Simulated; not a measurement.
Consider the following.

Relaxed TaS2 (CdI2 type):

```yaml
crystal:
  lattice:
    - [3.32937, 0.00000, 0.00000]
    - [-1.66469, 2.88332, 0.00000]
    - [0.00000, 0.00000, 5.78619]
  atoms:
    - { symbol: Ta, position: [0.00000, 0.00000, 0.00000] }
    - { symbol: S, position: [0.33333, 0.66667, 0.26690] }
    - { symbol: S, position: [0.66667, 0.33333, 0.73310] }
```

Scan: atom 3 (S, nearest neighbour Ta at 2.466 Å; its periodic images, 3.3 Å or more away, move with it) is displaced towards the nearest neighbour, direction (-0.675, -0.390, 0.626) in Cartesian axes, by s. The other atoms stay.

Calculation: PBE-D3(BJ) (plane waves to 420 eV, PAW, scalar-relativistic). k mesh 13×13×7 (Γ-centred), Fermi-Dirac smearing 0.05 eV. The energy includes the smearing's −TS. With partly filled bands, energies and forces of such displacements shift with the k mesh and the smearing. Spin-orbit coupling is left out, though Ta is heavy. TaS2 is run without spin polarisation. TaS2 was relaxed with its symmetry unable to fall. The PAW data are the program's earlier set. The zero of ΔE is the undisplaced structure.

The scan covers s from -0.250 to 0.250 Å in 11 points.

**Question.** Is the energy the same for displacements of ±0.250 Å, and if not, which side lies higher?

**Answer.** Not even: the positive side lies higher at ±0.250 Å. With its periodic images moving along, the atom's site symmetry in this cell is 3m..

**Question.** What is the energy change at s = 0.250 Å?

**Answer.** 405 meV/cell.

**Question.** What force acts on the atom along the line at s = -0.250 Å?

**Answer.** 1.65 eV/Å.

**Question.** What is the force constant k = d²E/ds² of this move at s = 0?

**Answer.** 9.56 eV/Å².

(A displaced cell: forces are minus the slopes of the energy, force constants its curvatures, and phonons follow from these.)
